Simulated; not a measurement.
ZrAl3 in space group I4/mmm (No. 139; Zr on 4e, Al on 4c, Al on 4d, Al on 4e) at seven volumes, plane-wave PAW PBEsol, shape and atoms relaxed at each. One row is withheld.

| V (Å³/atom) | P (GPa) |
|---|---|
| 15.517 | 12.36 |
| 16.028 | 7.60 |
| 16.540 | 3.52 |
| 17.051 | 0.00 |
| 17.563 | -3.02 |
| 18.074 | -5.61 |
| 18.586 | ? |

Fit the shown pressures and predict the withheld one.

Third-order Birch–Murnaghan: P = (3/2)B₀(x^(7/2) − x^(5/2))[1 + (3/4)(B′ − 4)(x − 1)] with x = (V₀/V)^(2/3). Least squares on the six rows gives V₀ = 17.052 Å³/atom, B₀ = 108.4 GPa, B′ = 4.02. At V = 18.586, x = 0.9442 and P = -7.85 GPa. The run itself gave -7.84 GPa.

The workflow started from a Materials Project entry (that database holds measured and hypothetical structures alike); the Crystallography Open Database files this formula in space group No. 139, but the cells were not matched. Its standing as an ambient phase is unchecked. Symmetry was held in the PBEsol relaxation; its stability against distortions is not shown here. The run is not spin-polarised.

Potentials: the earlier of the program's two PAW sets. The files were generated under PBE; for other functionals the program regenerates the frozen cores, and for LDA and PBEsol the local potential too.
